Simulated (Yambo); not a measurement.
Material: a free-standing MoS2 monolayer (symmetry P-6m2, slab cell 16.1 Å high); a = b = 3.1543 Å, c = 16.1000 Å, α = β = 90.00°, γ = 120.00° (3 atoms in the cell). The layer was cut from Materials Project entry mp-1018809 and relaxed with PBE+D3(BJ) in a cell 16.1 Å high, with the Coulomb interaction truncated along z.

With PBE (Quantum ESPRESSO, PseudoDojo norm-conserving, 80 Ry, scalar-relativistic), the gap between the mesh's edge points (K → K) is 1.778 eV.

Question: What does a G0W0 run in Yambo give for it (6×6×1 Γ-centred k mesh, bands 2 to 94 and a 6 Ry block in the screening, 94 bands in G with the Bruneval-Gonze terminator, plasmon pole fitted at 27.2 eV, slab-truncated Coulomb interaction, stochastic integration of W near q = 0)?

Answer: The correction is 0.798 eV, giving 2.576 eV, 1.4 times the PBE value.  Convergence of the G0W0 settings was not tested. Spin-orbit splittings are left out.
